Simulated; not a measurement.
A run. Input:

Input:
```yaml
crystal:
  lattice:
    - [4.607816813, 0.0, 0.0]
    - [-2.3039084065, 3.990486416, 0.0]
    - [0.0, 0.0, 15.0910476698]
  atoms:
    - { symbol: In, position: [0.6666666667, 0.3333333333, 0.9998548546] }
    - { symbol: Sb, position: [0.6666666667, 0.3333333333, 0.1876648677] }
    - { symbol: In, position: [0.0, 0.0, 0.2503502008] }
    - { symbol: Sb, position: [0.0, 0.0, 0.4371300769] }
    - { symbol: In, position: [0.3333333333, 0.6666666667, 0.4998548546] }
    - { symbol: Sb, position: [0.3333333333, 0.6666666667, 0.6876648677] }
    - { symbol: In, position: [0.0, 0.0, 0.7503502008] }
    - { symbol: Sb, position: [0.0, 0.0, 0.9371300769] }
kpoints:
  mp_grid: { grid: [10, 10, 3] }
basis: { xc_grid: 2 }
hamiltonian:
  xc: pbesol
  pseudopotentials: { paw: { folder: ./paw }, kind: paw }
scf:
  occupations: { method: gaussian, width: 0.05 }
relax:
  f_tol: 0.002
  max_steps: 60
  cell: { stress_tol: 0.008 }
output: { eigenvalues: true }
```

Output (shortened):

```
Pseudopotential: In, paw, valence charge 13
Pseudopotential: Sb, paw, valence charge 15
Functional definition: PBEsol
Crystal: 8 atoms, lattice volume = 277.486 Å³
Basis set: ecut = 420 eV, 5481 PW (Γ), exchange–correlation on 64×64×216 points (8 copies of the dense FFT grid, shifted against one another)
Bands: 68, of which v1, the nominal top of the filled ones, is band 56 counted from 1 (55 counted from 0)
Symmetry: 12 space group operations
Space group: P63mc (ITA 186), of the structure as read, at distance tolerance 6.5e-5 Å
k-points: 28 of 300 (time reversal used)
SCF iter   1: F=—  HF=-47735.316877 eV  |F-HF|=—  |Δ(HF+E_count)|=         —  Δρ=2.14e-2  dr2=1.11e0  ethr=3.10e-3  ⟨swp⟩=6.4  Hψ=8202  notcnv=0  defer=4
preconditioner: auto → Resta (q_TF=auto, 2.345 Å⁻¹)
SCF iter   2: F=—  HF=-47735.162586 eV  |F-HF|=—  |Δ(HF+E_count)|=   1.54e-1  Δρ=1.26e-2  dr2=4.07e-1  ethr=9.95e-4  ⟨swp⟩=2.0  Hψ=2372  notcnv=0  defer=154
SCF iter   3: F=—  HF=-47735.111389 eV  |F-HF|=—  |Δ(HF+E_count)|=   5.12e-2  Δρ=1.43e-3  dr2=8.84e-3  ethr=3.63e-4  ⟨swp⟩=3.0  Hψ=3462  notcnv=0  defer=173
SCF iter   4: F=—  HF=-47735.114625 eV  |F-HF|=—  |Δ(HF+E_count)|=   3.24e-3  Δρ=5.03e-4  dr2=1.37e-3  ethr=7.89e-6  ⟨swp⟩=2.4  Hψ=2657  notcnv=0  defer=173
SCF iter   5: F=—  HF=-47735.116037 eV  |F-HF|=—  |Δ(HF+E_count)|=   1.41e-3  Δρ=2.10e-4  dr2=1.93e-4  ethr=1.23e-6  ⟨swp⟩=2.0  Hψ=2740  notcnv=0  defer=173
SCF iter   6: F=—  HF=-47735.116150 eV  |F-HF|=—  |Δ(HF+E_count)|=   1.13e-4  Δρ=4.86e-5  dr2=7.09e-6  ethr=1.73e-7  ⟨swp⟩=2.1  Hψ=3294  notcnv=0  defer=173
SCF iter   7: F=—  HF=-47735.116328 eV  |F-HF|=—  |Δ(HF+E_count)|=   1.78e-4  Δρ=1.17e-5  dr2=1.08e-6  ethr=6.33e-9  ⟨swp⟩=2.2  Hψ=2862  notcnv=0  defer=173
SCF iter   8: F=—  HF=-47735.116329 eV  |F-HF|=—  |Δ(HF+E_count)|=   7.25e-7  Δρ=4.65e-6  dr2=1.14e-7  ethr=9.62e-10  ⟨swp⟩=2.0  Hψ=2740  notcnv=0  defer=173
SCF iter   9: F=-47735.116329 eV  HF=-47735.116329 eV  |F-HF|=6.96e-9  |Δ(HF+E_count)|=   1.97e-7  Δρ=1.45e-6  dr2=1.03e-8  ethr=8.93e-11  ⟨swp⟩=11.0  Hψ=9147  notcnv=0
SCF 1 converged in 9 iterations: F = -47735.116329 eV  dr2 = 1.03e-8
relax step   1: F+E_penalty+E_count = -47735.11632906 eV  Δ(F+E_penalty+E_count) = +0.000e0 eV  max|allowed force component| = 1.418e-2 eV/Å  Δτ_max = 0.0000 Å  P = -0.083 GPa  Ω = 277.486 Å³  (9 SCF iters, dr2 threshold 1.00e-7 eV, accepted)
Crystal: 8 atoms, lattice volume = 276.494 Å³
Basis set: ecut = 420 eV, 5469 PW (Γ), exchange–correlation on 64×64×216 points (8 copies of the dense FFT grid, shifted against one another)
iter 1 solved again at ethr=1.19e-7 eV; its pass at ethr=3.10e-3 eV (dr2=1.33e-4 eV) is discarded
SCF iter   1: F=—  HF=-47735.116307 eV  |F-HF|=—  |Δ(HF+E_count)|=         —  Δρ=1.46e-4  dr2=9.20e-5  ethr=1.19e-7  ⟨swp⟩=3.0  Hψ=9523  notcnv=0
preconditioner: auto → Resta (q_TF=auto, 2.347 Å⁻¹)
SCF iter   2: F=—  HF=-47735.116301 eV  |F-HF|=—  |Δ(HF+E_count)|=   5.79e-6  Δρ=8.48e-5  dr2=2.50e-5  ethr=8.22e-8  ⟨swp⟩=2.0  Hψ=2062  notcnv=0
SCF iter   3: F=—  HF=-47735.116440 eV  |F-HF|=—  |Δ(HF+E_count)|=   1.39e-4  Δρ=1.59e-5  dr2=1.29e-6  ethr=2.24e-8  ⟨swp⟩=2.0  Hψ=2306  notcnv=0
SCF iter   4: F=—  HF=-47735.116441 eV  |F-HF|=—  |Δ(HF+E_count)|=   4.51e-7  Δρ=5.48e-6  dr2=1.77e-7  ethr=1.15e-9  ⟨swp⟩=3.0  Hψ=3433  notcnv=0
SCF iter   5: F=-47735.116441 eV  HF=-47735.116441 eV  |F-HF|=1.47e-9  |Δ(HF+E_count)|=   1.18e-7  Δρ=2.22e-6  dr2=3.12e-8  ethr=2.98e-11  ⟨swp⟩=7.0  Hψ=8238  notcnv=0
SCF 2 converged in 5 iterations: F = -47735.116441 eV  dr2 = 3.12e-8
relax step   2: F+E_penalty+E_count = -47735.11644091 eV  Δ(F+E_penalty+E_count) = -1.119e-4 eV  max|allowed force component| = 2.221e-2 eV/Å  Δτ_max = 0.0032 Å  P = +0.070 GPa  Ω = 276.494 Å³  energy of the carried Pulay correction = +8.563e-5 eV  (5 SCF …
Crystal: 8 atoms, lattice volume = 276.934 Å³
iter 1 solved again at ethr=3.70e-8 eV; its pass at ethr=3.10e-3 eV (dr2=4.14e-5 eV) is discarded
SCF iter   1: F=—  HF=-47735.116455 eV  |F-HF|=—  |Δ(HF+E_count)|=         —  Δρ=8.56e-5  dr2=3.38e-5  ethr=3.70e-8  ⟨swp⟩=3.0  Hψ=9150  notcnv=0
preconditioner: auto → Resta (q_TF=auto, 2.346 Å⁻¹)
SCF iter   2: F=—  HF=-47735.116462 eV  |F-HF|=—  |Δ(HF+E_count)|=   6.52e-6  Δρ=4.90e-5  dr2=8.08e-6  ethr=3.02e-8  ⟨swp⟩=2.1  Hψ=2186  notcnv=0
SCF iter   3: F=—  HF=-47735.116596 eV  |F-HF|=—  |Δ(HF+E_count)|=   1.34e-4  Δρ=1.06e-5  dr2=4.82e-7  ethr=7.21e-9  ⟨swp⟩=2.3  Hψ=2540  notcnv=0
SCF iter   4: F=—  HF=-47735.116596 eV  |F-HF|=—  |Δ(HF+E_count)|=   6.29e-8  Δρ=3.07e-6  dr2=5.40e-8  ethr=4.30e-10  ⟨swp⟩=2.4  Hψ=3175  notcnv=0
SCF iter   5: F=-47735.116596 eV  HF=-47735.116596 eV  |F-HF|=1.22e-9  |Δ(HF+E_count)|=   2.29e-8  Δρ=1.21e-6  dr2=8.49e-9  ethr=2.75e-11  ⟨swp⟩=6.0  Hψ=6987  notcnv=0
SCF 3 converged in 5 iterations: F = -47735.116596 eV  dr2 = 8.49e-9
relax step   3: F+E_penalty+E_count = -47735.11659605 eV  Δ(F+E_penalty+E_count) = -1.551e-4 eV  max|allowed force component| = 1.117e-3 eV/Å  Δτ_max = 0.0022 Å  P = +0.001 GPa  Ω = 276.934 Å³  energy of the carried Pulay correction = +4.757e-5 eV  (5 SCF …
Crystal: 8 atoms, lattice volume = 276.934 Å³
iter 1 solved again at ethr=1.04e-7 eV; its pass at ethr=3.10e-3 eV (dr2=1.17e-4 eV) is discarded
SCF iter   1: F=—  HF=-47735.116400 eV  |F-HF|=—  |Δ(HF+E_count)|=         —  Δρ=2.29e-6  dr2=1.15e-8  ethr=1.04e-7  ⟨swp⟩=4.1  Hψ=13349  notcnv=0
preconditioner: auto → Resta (q_TF=auto, 2.346 Å⁻¹)
SCF iter   2: F=—  HF=-47735.116550 eV  |F-HF|=—  |Δ(HF+E_count)|=   1.50e-4  Δρ=1.32e-6  dr2=4.06e-9  ethr=1.03e-11  ⟨swp⟩=3.5  Hψ=5131  notcnv=0
SCF iter   3: F=—  HF=-47735.116550 eV  |F-HF|=—  |Δ(HF+E_count)|=   1.13e-9  Δρ=6.42e-7  dr2=1.33e-9  ethr=3.63e-12  ⟨swp⟩=2.1  Hψ=3388  notcnv=0
SCF iter   4: F=—  HF=-47735.116550 eV  |F-HF|=—  |Δ(HF+E_count)|=   1.35e-9  Δρ=2.22e-7  dr2=2.54e-10  ethr=1.19e-12  ⟨swp⟩=2.0  Hψ=2353  notcnv=0
SCF iter   5: F=—  HF=-47735.116550 eV  |F-HF|=—  |Δ(HF+E_count)|=  2.91e-10  Δρ=1.06e-7  dr2=2.74e-11  ethr=1.00e-12  ⟨swp⟩=2.0  Hψ=2154  notcnv=0
SCF iter   6: F=—  HF=-47735.116550 eV  |F-HF|=—  |Δ(HF+E_count)|=  1.46e-11  Δρ=3.26e-8  dr2=3.37e-12  ethr=1.00e-12  ⟨swp⟩=1.0  Hψ=1904  notcnv=0
SCF iter   7: F=-47735.116550 eV  HF=-47735.116550 eV  |F-HF|=7.28e-12  |Δ(HF+E_count)|=  1.46e-11  Δρ=4.31e-9  dr2=7.36e-14  ethr=1.00e-12  ⟨swp⟩=5.6  Hψ=7934  notcnv=0
SCF 4 converged in 7 iterations: F = -47735.116550 eV  dr2 = 7.36e-14
relax step   4: F+E_penalty+E_count = -47735.11655004 eV  Δ(F+E_penalty+E_count) = +4.601e-5 eV  max|allowed force component| = 1.117e-3 eV/Å  Δτ_max = 0.0000 Å  P = +0.001 GPa  Ω = 276.934 Å³  stress off target by 1.44e-3 GPa  SCF on the basis re-selected at …
basis re-selected at this cell: Δ(F+E_penalty+E_count) = +4.601e-5 eV, ΔP =  0.000 GPa vs the last step
the relaxation is at rest under the 12 symmetry operations that the run kept from its start: a minimum is not shown …
SCF converged after 7 iterations
Free energy (F): -47735.116550 eV
Harris-Foulkes:  -47735.116550 eV  (|F-HF|=7.28e-12)
Internal energy: -47735.116340 eV  (E = F + TS)
E sigma→0 (E₀):  -47735.116445 eV
Entropy (-TS):   -0.000210 eV (-0.026 meV/atom)
Fermi energy:    7.166930 eV
--- Per-component energies (eV) ---
  E_band       = -1062.437241
  E_kinetic    = 1530.202705
  E_local      = -12608.561219  (includes V_loc(G=0)·N_el)
  E_nonlocal   = 2883.513377
  E_hartree    = 5201.859915
  E_xc         = -956.475633
  E_vxc        = -718.073898  (∫ρ·V_xc dr)
  E_paw        = -34431.243045  (= ΣΔE_a)
  E_vpaw       = -2553.239070  (= ΣTr[D̂ρ^β])
  E_aug_tail   = 0.001051  (compensation charges beyond the density's cutoff)
  E_ewald      = -9356.684525
  E_core_change = 2.271034  (= ΣΔE_core)
  E_smearing   = -0.000210  (= −TS)
  E_closure    =  0.000000  (closes the sum)
  Σ components = -47735.116550   (vs F -47735.116550, Δ=0.00e0)
  [band-id]    e_kinetic+e_local+e_nonlocal+2·e_hartree+e_vxc+e_vpaw+e_augmentation_tail = -1062.437224   (vs E_band -1062.437241, Δ=1.72e-5)
--- Forces (eV/Å), atoms counted from 1 ---
  atom   1  In     0.00000000     0.00000000     0.00017756
  atom   2  Sb     0.00000000     0.00000000     0.00111701
  atom   3  In     0.00000000     0.00000000    -0.00055829
  atom   4  Sb     0.00000000     0.00000000    -0.00073628
  atom   5  In     0.00000000     0.00000000     0.00017756
  atom   6  Sb     0.00000000     0.00000000     0.00111701
  atom   7  In     0.00000000     0.00000000    -0.00055829
  atom   8  Sb     0.00000000     0.00000000    -0.00073628
  max |Σ_I F_I| component: 1.30e-8 eV/Å
--- Stress (GPa, compression-positive) ---
        0.001439       0.000000       0.000000
        0.000000       0.001439       0.000000
        0.000000       0.000000       0.000017
  P = ⅓ Tr σ = 0.0010 GPa (0.010 kbar)
--- Band table (eV; the first three rows and the last of 28) ---
  k-point 0: bands = ["-21.3615", "-21.3615", "-21.3590", "-21.3590", "-21.3590", "-21.3590", "-21.3556", "-21.3556", "-21.3554", "-21.3554", "-21.3553", "-21.3553", "-21.3439", "-21.3439", "-21.3439", "-21.3439", "-21.3395", "-21.3395", "-21.3395", …
  k-point 1: bands = ["-21.3615", "-21.3615", "-21.3590", "-21.3590", "-21.3590", "-21.3590", "-21.3556", "-21.3556", "-21.3554", "-21.3554", "-21.3553", "-21.3553", "-21.3439", "-21.3439", "-21.3439", "-21.3439", "-21.3395", "-21.3395", "-21.3395", …
  k-point 2: bands = ["-21.3614", "-21.3614", "-21.3591", "-21.3590", "-21.3589", "-21.3589", "-21.3556", "-21.3555", "-21.3554", "-21.3554", "-21.3553", "-21.3552", "-21.3440", "-21.3439", "-21.3439", "-21.3438", "-21.3396", "-21.3395", "-21.3395", …
  k-point 27: bands = ["-21.3606", "-21.3606", "-21.3591", "-21.3590", "-21.3586", "-21.3586", "-21.3553", "-21.3553", "-21.3550", "-21.3549", "-21.3544", "-21.3544", "-21.3437", "-21.3436", "-21.3434", "-21.3434", "-21.3393", "-21.3393", "-21.3390", …
--- Relaxed structure (3 steps of the walk, 3 accepted, 1 SCFs on fresh bases) ---
  F+E_penalty+E_count = -47735.11655004 eV   max|allowed force component| = 1.117e-3 eV/Å   (the final SCF, on the basis selected at the relaxed cell)
  cell:  # Å, volume = 276.9340 Å³
    - [4.602842433347598, 0.0, 0.0]
    - [-2.301421216673799, 3.986178476896002, 0.0]
    - [2.5379537338442326e-19, 0.0, 15.09362333330772]
  atoms:
    - { symbol: In, position: [0.6666666666666666, 0.3333333333333333, 0.999904814324642] }
    - { symbol: Sb, position: [0.6666666666666666, 0.3333333333333333, 0.18769843028383384] }
    - { symbol: In, position: [0.0, 0.0, 0.25034470938954323] }
    - { symbol: Sb, position: [0.0, 0.0, 0.4370520460019811] }
    - { symbol: In, position: [0.3333333333333333, 0.6666666666666667, 0.4999048143246419] }
    - { symbol: Sb, position: [0.3333333333333333, 0.6666666666666667, 0.6876984302838339] }
    - { symbol: In, position: [0.0, 0.0, 0.7503447093895435] }
    - { symbol: Sb, position: [0.0, 0.0, 0.9370520460019811] }
```

Cost: about 3 core-minutes (a rough figure) on shared cores.

Space group P6_3mc. The start of the workflow was typed in or built on a structure type; neither database checked (COD, Materials Project) lists it. It is not the phase usual at ambient conditions (space group No. 216). The PBEsol relaxation kept the symmetry of its start; of distortions, only those at the zone centre were tested. Spin–orbit coupling is left out wherever it is not named.

Potentials: the earlier of the program's two PAW sets. The files were generated under PBE; for other functionals the program regenerates the frozen cores, and for LDA and PBEsol the local potential too.

The program is a plane-wave DFT code.
